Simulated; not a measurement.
GaN (rock salt)

```
GaN
1.0
    0.00000     2.10974     2.10974
    2.10974     0.00000     2.10974
    2.10974     2.10974     0.00000
Ga N
1 1
Direct
  0.50000   0.50000   0.50000
  0.00000   0.00000   0.00000
```

Equation-of-state scan: isotropic scaling of the cell above, V₀ being its volume. Symmetry pins the atoms to their sites.

Method: PBEsol (plane waves to 420 eV, PAW, scalar-relativistic). k mesh 13×13×13 (Γ-centred), Fermi-Dirac smearing 0.05 eV. Energies are smeared free energies. Stress and pressure are positive under compression. GaN was relaxed with its symmetry unable to fall. The relaxation of GaN began in Pnma and ended in this group. This is one of several known forms of GaN; the measured ambient cells at hand have space group No. 186 or 216. ΔE is measured from the relaxed starting cell. The last digit holds for this mesh only.

| V (Å³/atom) | ΔE (meV/atom) |
|---|---|
| 7.888 | withheld |
| 8.138 | 157.4 |
| 8.389 | 95.4 |
| 8.639 | 50.8 |
| 8.890 | 21.4 |
| 9.140 | 5.1 |
| 9.390 | 0.0 |
| 9.641 | 4.6 |
| 9.891 | 17.5 |
| 10.142 | 37.5 |
| 10.392 | 63.6 |
| 10.643 | 94.9 |
| 10.893 | 130.6 |

Q: Fit a third-order Birch-Murnaghan form (E₀, V₀, B₀, B₀′ free) to the given rows and predict ΔE at V = 7.888.

A: Least squares on the 12 given rows: ΔE = E₀ + (9V₀B₀/16)·y²·[2 + (B₀′ − 4)y], y = (V₀/V)^(2/3) − 1, with V₀ = 9.391 Å³/atom, B₀ = 230.4 GPa (160.2 GPa = 1 eV/Å³; the term in eV is multiplied by 1000), B₀′ = 4.65, E₀ = 0.10 meV/atom; root-mean-square residual 0.10 meV/atom. At 7.888 the fit gives 240.3 meV/atom; the calculation gives 240.0 meV/atom, so the extrapolation is off by 0.3 (+0.1 %). For the pressure the fit gives 60.4 GPa against the computed 60.0 GPa.

(Under strain, the slope of the energy per volume gives the stress and its curvature an elastic modulus.)
